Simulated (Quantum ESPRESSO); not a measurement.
# Band energies of MgS

```
MgS
1.0
    0.00000     2.83312     2.83312
    2.83312     0.00000     2.83312
    2.83312     2.83312     0.00000
Mg S
1 1
Direct
  0.00000   0.00000   0.00000
  0.25000   0.25000   0.25000
```

PBE (pw.x of Quantum ESPRESSO, ONCV potentials, without SOC); path ΓXWKΓLUWLK,UX; energies in eV from the valence-band maximum.

```csv
k (1/Å),point,band 4,band 5,band 6,band 7,band 8,band 9,band 10,band 11
0.00,Γ,-40.60,-11.26,0.00,0.00,0.00,3.44,7.92,7.92
0.33,,-40.60,-11.10,-0.89,-0.25,-0.25,4.60,7.20,8.52
0.78,,-40.61,-10.57,-2.40,-0.85,-0.85,4.52,5.99,9.52
1.11,X,-40.61,-10.36,-2.80,-1.03,-1.03,3.89,5.65,11.13
1.22,,-40.61,-10.36,-2.77,-1.09,-1.06,4.01,5.76,10.91
1.55,,-40.61,-10.36,-2.39,-1.70,-1.29,5.30,7.28,8.85
1.66,W,-40.61,-10.35,-2.29,-1.82,-1.32,5.54,7.89,8.19
2.06,K,-40.61,-10.38,-2.48,-1.86,-0.81,4.84,6.97,9.55
2.48,,-40.60,-10.64,-2.37,-1.29,-0.31,6.43,6.76,7.86
2.80,,-40.60,-11.00,-1.44,-0.46,-0.07,5.03,7.43,8.14
3.23,Γ,-40.60,-11.26,0.00,0.00,0.00,3.44,7.92,7.92
3.66,,-40.60,-11.01,-1.59,-0.14,-0.14,4.82,7.70,8.19
3.98,,-40.60,-10.68,-2.84,-0.29,-0.29,5.13,7.76,7.76
4.19,L,-40.60,-10.58,-3.12,-0.33,-0.33,5.10,7.63,7.63
4.39,,-40.60,-10.55,-3.03,-0.65,-0.40,5.51,6.98,7.91
4.77,,-40.61,-10.40,-2.48,-1.87,-0.74,5.07,7.19,9.15
4.87,U,-40.61,-10.38,-2.48,-1.86,-0.81,4.84,6.97,9.55
5.07,,-40.61,-10.37,-2.41,-1.83,-1.06,5.20,7.18,9.00
5.26,W,-40.61,-10.35,-2.29,-1.82,-1.32,5.54,7.89,8.19
5.46,,-40.61,-10.39,-2.42,-1.78,-1.03,5.67,7.30,8.26
5.85,,-40.60,-10.55,-3.03,-0.65,-0.40,5.52,6.95,7.93
6.05,L,-40.60,-10.58,-3.12,-0.33,-0.33,5.10,7.63,7.63
6.13,,-40.60,-10.58,-3.10,-0.39,-0.34,5.19,7.44,7.68
6.47,,-40.60,-10.46,-2.71,-1.45,-0.60,5.55,7.04,8.80
6.73,K,-40.61,-10.38,-2.48,-1.86,-0.81,4.84,6.97,9.55
6.73,U,-40.61,-10.38,-2.48,-1.86,-0.81,4.84,6.97,9.55
7.12,X,-40.61,-10.36,-2.80,-1.03,-1.03,3.89,5.65,11.13
```

The PBE gap is direct, 3.44 eV at Γ.

Geometry of the Materials Project entry, not relaxed at this level.

This is not the ordinary phase of the substance; no match was found in the copy of COD used, and its stability was not checked.
